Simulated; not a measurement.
**Formation energy of Ac₂Si (antifluorite structure)**

Level of theory: DFT, LDA, scalar-relativistic, no spin polarisation; plane waves to 600 eV with PAW datasets, 8×8×8 k-mesh, Gaussian smearing of 0.05 eV; PAW files: the program's generated set soft_2.

The start was a prototype's sites filled with these elements, not a measured cell.

The structure is cubic, space group Fm-3m (No. 225). Conventional cell: a = 7.366 Å, b = 7.366 Å, c = 7.366 Å, α = 90.00°, β = 90.00°, γ = 90.00°. Around Ac (site symmetry -43m) lie 4 Si at 3.19 Å. Si (site symmetry m-3m) is surrounded by 8 Ac at 3.19 Å. (Shells end 15 % past the nearest neighbour.)

The elements were computed in their standard states with the same datasets, cutoff and functional (metals past bismuth relaxed, though not below 94.5 % of their measured volumes, the rest of the way estimated from pressure and bulk modulus). Total energies depend on the potentials used, so only differences within one code and one set of settings carry meaning.

Energy of the relaxed cell (3 atoms, smearing extrapolated to zero): -31962.040 eV. Elements, in eV/atom: Ac -15676.210, Si -608.649.

Q: What is the formation energy?

A: [-31962.040 − (2 × -15676.210 + 1 × -608.649)] / 3 = -0.32 eV/atom, or -31 kJ per mole of atoms.

The value is for 0 K, without zero-point energy. A negative value shows stability against the elements alone, not against other compounds or structures.

The equation of state has an unusual shape (B0′ outside 2.8 to 7.5), so B0 is less sure. For elements this heavy, spin–orbit coupling would shift levels and gaps; it isn't included here.

Timing: 5 of the runs behind this (LDA single point; inputs of 3 atoms) needed 3.5 to 21 s of wall time each (median 4.7 s), on 4 threads of Arm Neoverse N1. Launch command: `dft run input.yaml --threads 4 --pin off --max-ram 4096MiB --backend cpu --events-out ev --progress --plain --runs-dir out`. The hosts were shared with other jobs. The program was a development build.
